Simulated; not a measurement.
TaO$_{3}$ (ReO3 type, Pm-3m) at seven volumes, the unnamed program at the HSE06 level (PAW), scaled uniformly. One row is withheld.

```
V (Å³/atom)  P (GPa)
-----------  -------
13.721         23.95
14.174         14.66
14.626          6.73
15.079         -0.02
15.531         -5.77
15.983        -10.68
16.436             ?
```

Problem. Fit the shown pressures and predict the withheld one.

Solution. Third-order Birch–Murnaghan: P = (3/2)B₀(x^(7/2) − x^(5/2))[1 + (3/4)(B′ − 4)(x − 1)] with x = (V₀/V)^(2/3). Least squares on the six rows gives V₀ = 15.078 Å³/atom, B₀ = 207.5 GPa, B′ = 4.28. At V = 16.436, x = 0.9441 and P = -14.88 GPa. The run itself gave -14.86 GPa.

The workflow started from a Materials Project entry (that database holds measured and hypothetical structures alike); the Crystallography Open Database copy checked does not list it. Its standing as an ambient phase is unchecked. The cell was relaxed with HSE06 under the symmetry of its start, as lowered by the spin order; whether a distortion lowers the energy is not shown. The final state is ferrimagnetic, the only order run, not a proven ground state. The moment sits mainly on the three oxygens (0.42 μB each), with a smaller opposite one on Ta. The cell holds one formula unit, so antiferromagnetic order between neighbouring cells was out of reach. Other orbital occupations within this spin state were not tried. The hybrid run found no gap, on a coarse k-mesh. Spin–orbit coupling is left out wherever it is not named.

Potentials: the later of the program's two PAW sets.
